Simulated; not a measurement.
MoSe$_{2}$:
```
CELL_PARAMETERS angstrom
      1.64131     0.94761     6.33031
     -1.64131     0.94761     6.33031
      0.00000    -1.89523     6.33031
ATOMIC_POSITIONS crystal
  Mo 0.33318 0.33318 0.33318
  Se 0.57859 0.57859 0.57859
  Se 0.75456 0.75456 0.75456
```

Relaxed with PBE+D3(BJ). Special points in fractions of this cell's reciprocal vectors: Γ (0.000, 0.000, 0.000); T (0.500, 0.500, 0.500); H2 (0.818, 0.182, 0.500); H0 (0.500, -0.182, 0.182); L (0.500, 0.000, 0.000); S0 (0.341, -0.341, 0.000); S2 (0.659, 0.000, 0.341); F (0.500, 0.000, 0.500).

Task: List the band energies nearest the valence-band maximum at these points for PBE+D3(BJ) (plane waves, PAW).

Result: In eV from the valence-band maximum; about four levels below and three above (degenerate sets whole), none deeper than 8.9 eV; points with the same levels are listed once.

```json
[
 {"k": "Γ", "below": "-1.61 -1.61 -1.24 -0.67", "above": "2.34 2.34 2.78 2.78"},
 {"k": "T", "below": "-2.59 -2.59 -1.56 -1.56 0.00", "above": "2.51 2.51 2.57 2.57"},
 {"k": "H2", "below": "-4.01 -3.56 -2.55 -0.46", "above": "1.13 1.97 2.79"},
 {"k": "L", "below": "-3.31 -2.10 -1.32 -0.94", "above": "1.54 1.77 3.26"},
 {"k": "S0", "below": "-4.02 -3.46 -2.61 -0.45", "above": "1.10 1.98 2.75"},
 {"k": "F", "below": "-3.18 -2.80 -1.28 -1.11", "above": "1.48 1.96 2.86"}
]
```

Space group R3m. The first step of the workflow began from a Materials Project structure, measured or hypothetical; the Crystallography Open Database copy checked does not list it. It is not the phase usual at ambient conditions (space group No. 194). The PBE+D3(BJ) relaxation kept the symmetry of its start; of distortions, only those at the zone centre were tested. The run is not spin-polarised. Spin–orbit coupling is left out wherever it is not named.

Potentials: the later of the program's two PAW sets.
